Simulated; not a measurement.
# From formation energies to a reaction energy: Hf2NbI

Theory: DFT PBE, scalar-relativistic, plane waves, PAW. All cells share a 420 eV cutoff and Γ-centred k meshes spaced at most about 0.3 Å⁻¹ (about 0.25 or finer for metals, 2π included). No spin polarisation.

Formation energies are uncorrected and refer to the elements' standard structures at the same level.

These are static total energies at zero pressure. Weakly bound directions are ill-defined at this level, which has no dispersion term (HfI3 P6_3/mcm). Spin–orbit coupling, which can matter for Hf and I, is left out. The reference form of I is held partly by dispersion forces, which this level lacks.

A trial structure of Hf2NbI (reached from: MnAl2Cu type (P4/mmm); relaxed: space group P4/mmm (No. 123), a = 3.503 Å, c = 7.699 Å) has a formation energy of 0.096 eV/atom. At its composition the lowest mixture among the elements and 6 reference phases computed alike (known compounds that weren't computed, and may change it: Nb6I11) consists of these:

```tsv
phase	source	ΔE_f (eV/atom)
Hf (solid)	element	-0.001
Nb (solid)	element	0.000
HfI3 (P6_3/mcm)	Materials Project	-0.878
```

The lowest database cell of Hf (-0.001) lies slightly below the reference, hence the non-zero entry.

Task: Write the balanced decomposition and find its energy per atom, per formula unit and per mole of formula units.

Result: Balancing Hf, Nb and I gives 3 Hf2NbI → 5 Hf + 3 Nb + HfI3. The left side holds 12 atoms, and the products take 5/12 (Hf), 3/12 (Nb) and 4/12 (HfI3) of them. The mixture therefore lies at 5/12 × (-0.001) + 3/12 × (0.000) + 4/12 × (-0.878) = -0.293 eV/atom. The reaction energy is -0.293 − (0.096) = -0.389 eV/atom. Times 4 atoms that is -1.556 eV per Hf2NbI, and times 96.485 it is -150 kJ per mole of Hf2NbI. Decomposition is downhill, so the trial structure is unstable against this mixture.
